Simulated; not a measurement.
# NMR crystallography of MoS2 with indium replacing Mo: given against relaxed positions

Start: a supercell of MoS2 (space group P6_3/mmc) built from a COD entry, with all atoms left at the host's positions.

```yaml
crystal:
  lattice:
    - [9.50700, 0.00000, 0.00000]
    - [-3.16900, 5.48887, 0.00000]
    - [0.00000, 0.00000, 12.32400]
  atoms:
    - { symbol: In, position: [0.11111, 0.33333, 0.25000] }
    - { symbol: Mo, position: [0.11111, 0.83333, 0.25000] }
    - { symbol: Mo, position: [0.44444, 0.33333, 0.25000] }
    - { symbol: Mo, position: [0.44444, 0.83333, 0.25000] }
    - { symbol: Mo, position: [0.77778, 0.33333, 0.25000] }
    - { symbol: Mo, position: [0.77778, 0.83333, 0.25000] }
    - { symbol: Mo, position: [0.22222, 0.16667, 0.75000] }
    - { symbol: Mo, position: [0.22222, 0.66667, 0.75000] }
    - { symbol: Mo, position: [0.55556, 0.16667, 0.75000] }
    - { symbol: Mo, position: [0.55556, 0.66667, 0.75000] }
    - { symbol: Mo, position: [0.88889, 0.16667, 0.75000] }
    - { symbol: Mo, position: [0.88889, 0.66667, 0.75000] }
    - { symbol: S, position: [0.11111, 0.33333, 0.62300] }
    - { symbol: S, position: [0.11111, 0.83333, 0.62300] }
    - { symbol: S, position: [0.44444, 0.33333, 0.62300] }
    - { symbol: S, position: [0.44444, 0.83333, 0.62300] }
    - { symbol: S, position: [0.77778, 0.33333, 0.62300] }
    - { symbol: S, position: [0.77778, 0.83333, 0.62300] }
    - { symbol: S, position: [0.22222, 0.16667, 0.12300] }
    - { symbol: S, position: [0.22222, 0.66667, 0.12300] }
    - { symbol: S, position: [0.55556, 0.16667, 0.12300] }
    - { symbol: S, position: [0.55556, 0.66667, 0.12300] }
    - { symbol: S, position: [0.88889, 0.16667, 0.12300] }
    - { symbol: S, position: [0.88889, 0.66667, 0.12300] }
    - { symbol: S, position: [0.11111, 0.33333, 0.87700] }
    - { symbol: S, position: [0.11111, 0.83333, 0.87700] }
    - { symbol: S, position: [0.44444, 0.33333, 0.87700] }
    - { symbol: S, position: [0.44444, 0.83333, 0.87700] }
    - { symbol: S, position: [0.77778, 0.33333, 0.87700] }
    - { symbol: S, position: [0.77778, 0.83333, 0.87700] }
    - { symbol: S, position: [0.22222, 0.16667, 0.37700] }
    - { symbol: S, position: [0.22222, 0.66667, 0.37700] }
    - { symbol: S, position: [0.55556, 0.16667, 0.37700] }
    - { symbol: S, position: [0.55556, 0.66667, 0.37700] }
    - { symbol: S, position: [0.88889, 0.16667, 0.37700] }
    - { symbol: S, position: [0.88889, 0.66667, 0.37700] }
```

Sites (sets of like atoms) are named by element and the number of their first atom in this list.

Method: Kohn–Sham DFT, PBE, plane waves and PAW, scalar-relativistic, collinear spin, 420 eV cutoff, Γ-centred 3×4×2 k-points, Fermi–Dirac smearing 0.01 eV. Start moments as typed (μB): 1 on each In, none on the rest.

The largest force at the start is 2.1 eV/Å. Relaxing the ions at fixed cell moves them by 0.186 Å at most (atom 23, S) and 0.075 Å rms.

```tsv
site	atom	moved (Å)	first shell before	first shell after	V_zz before (10²¹ V/m²)	η before
In	1	0.031	6 S at 2.41 Å	6 S at 2.55–2.56 Å	-9.12	0.19
Mo2	2	0.044	6 S at 2.41 Å	6 S at 2.40–2.42 Å	-9.86	0.12
Mo4	4	0.085	6 S at 2.41 Å	6 S at 2.40–2.42 Å	-9.30	0.33
Mo5	5	0.079	6 S at 2.41 Å	6 S at 2.37–2.42 Å	-9.71	0.35
Mo6	6	0.092	6 S at 2.41 Å	6 S at 2.38–2.42 Å	-9.52	0.42
S19	19	0.146	2 Mo at 2.41 Å, 1 In at 2.41 Å	2 Mo at 2.40–2.42 Å, 1 In at 2.56 Å	3.78	0.93
S20	20	0.160	2 Mo at 2.41 Å, 1 In at 2.41 Å	2 Mo at 2.40–2.42 Å, 1 In at 2.56 Å	3.80	0.96
S22	22	0.045	3 Mo at 2.41 Å	3 Mo at 2.38–2.41 Å	-5.13	0.05
S23	23	0.186	1 In at 2.41 Å, 2 Mo at 2.41 Å	2 Mo at 2.42 Å, 1 In at 2.55 Å	-5.48	0.49
S24	24	0.024	3 Mo at 2.41 Å	3 Mo at 2.41–2.42 Å	-5.85	0.05
```

Problem. How do the gradients change?

Solution. 

| site | atom | V_zz after | η after | change of V_zz |
| --- | --- | --- | --- | --- |
| In | 1 | -5.19 | 0.39 | +3.93 |
| Mo2 | 2 | -11.62 | 0.07 | -1.76 |
| Mo4 | 4 | -8.11 | 0.50 | +1.19 |
| Mo5 | 5 | -10.03 | 0.36 | -0.32 |
| Mo6 | 6 | -10.50 | 0.43 | -0.98 |
| S19 | 19 | -2.79 | 0.99 | – |
| S20 | 20 | 2.80 | 0.95 | -1.00 |
| S22 | 22 | -5.08 | 0.26 | +0.05 |
| S23 | 23 | -4.42 | 0.67 | +1.06 |
| S24 | 24 | -6.04 | 0.17 | -0.19 |

The largest change of V_zz along a kept axis is on In, from -9.12 to -5.19. In per cent, |V_zz| changes by -43 on In, -13 to +18 on Mo, -26 to +3 on S (all sites that start above 2, bar those whose gradient vanishes or changes sign or whose main axis turns by over 40°). Where |V_zz| stays above 0.1 and the axes keep their order, η moves most on S22, from 0.05 to 0.26. On S24 V_xx and V_yy change places (or their axes turn by over 50°), so the two values of η hide a larger change. On S19 the largest principal value lies along another axis in the second run, so the two V_zz can't be compared directly. The table leaves out 14 of the 24 sites, with |V_zz| up to 9.45; their tensors move by 0.47 at most along any direction. The statements above cover all sites. The electronic state changes along with the positions (absolute moment from 0.8 to 1.2 μB), so the changes aren't those of geometry alone. The host's own positions weren't relaxed first, so part of the change far from the defect can be the host's relaxation.

The defect repeats with the cell of 36 atoms, so it feels its images: sites between two images don't show the values beside a lone defect, and zeros or small values of η there can come from the images' arrangement. Mo and S carry a gradient in the pure host already, so the values there aren't the defect's effect alone. The shape of the repeated cell lowers the symmetry of the defect's site from -6m2 to m, so η and the spread among like neighbours partly reflect the cell. The defect cell has no gap above 0.1 eV on its mesh, so the values can hang on the smearing and the k-mesh. Without spin–orbit coupling (the program notes it for In and Mo) the gradients can shift by some per cent, and by up to a factor of two as the program warns. The run lost most of its start moments on In; a state with other moments may lie lower.
Before: The cell keeps the host's lattice, and with the defect in it the PBE pressure is 6 GPa. The neighbours have not yet relaxed around the defect (largest force 2.1 eV/Å), and relaxing can change the values around it severalfold.
After: The relaxation keeps the site symmetry m of the start, so the impurity can move only within its mirror plane; a distortion that would localise the partly filled state isn't explored.

Run times: of two timed runs behind this (inputs of 36 atoms), the shorter took 4.5 min of wall time and the longer 15 min, on 4 threads of Arm Neoverse V2. Launch command: `dft run input.yaml --threads 4 --pin off --max-ram 10240MiB --backend cpu --events-out ev --progress --plain --runs-dir out`. The machines were shared with other jobs. The program was a development build.
